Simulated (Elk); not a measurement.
An Elk run on NaPt with settings drawn from a wide range, so not all are converged; totals and levels move with the basis, and no second program has checked them. Method: DFT, LDA (Perdew-Zunger), all-electron APW+lo, Dirac cores, scalar-relativistic bands with second-variational spin-orbit coupling (Elk 11.2.3 with local patches). Elk's input is in atomic units.

Command: `OMP_NUM_THREADS=1 elk` The run took 0.02 s on 1 thread of Arm Neoverse V1, with other jobs on the host, peak memory 0.03 GiB.

```
tasks
  0
  110
  115
  10

xctype
  2

rgkmax
  5.5

gmaxvr
  16

lmaxapw
  12

lmaxo
  8

lmaxi
  3

nrmtscf
  2.5

nempty
  12

epspot
  1e-07

epsengy
  1e-05

maxscl
  100

swidth
  0.0005

stype
  1

lradstp
  4

mixtype
  3

hmaxvr
  4

tforce
  .true.

lorbcnd
  .true.

spinorb
  .true.

sppath
  './'

avec
  5.45844778338 0.00000000000 0.00000000000
  -2.72922389168 4.72715444564 0.00000000000
  0.00000000000 0.00000000000 9.36204200150

atoms
  2
  'Na.in'
  1
  0.666666666667 0.333333333333 0.500000000000   0.000 0.000 0.000
  'Pt.in'
  1
  0.333333333333 0.666666666667 0.000000000000   0.000 0.000 0.000

ngridk
  11 11 6

wplot
  120 100 1
  -0.55 0.3
```

Muffin-tin radii in the species files: Na 1.95, Pt 2.48 bohr.

The cell is the one relaxed in the Materials Project (mp-1186175), not relaxed further here; entries there can be hypothetical. The listed cell was then made from it by scaling, straining or moving an atom.

**Question.** What does the run give?

**Answer.** It refused before any iteration.
```
Error(init0): requested spin-polarised run with spin-unpolarised
 exchange-correlation functional
```
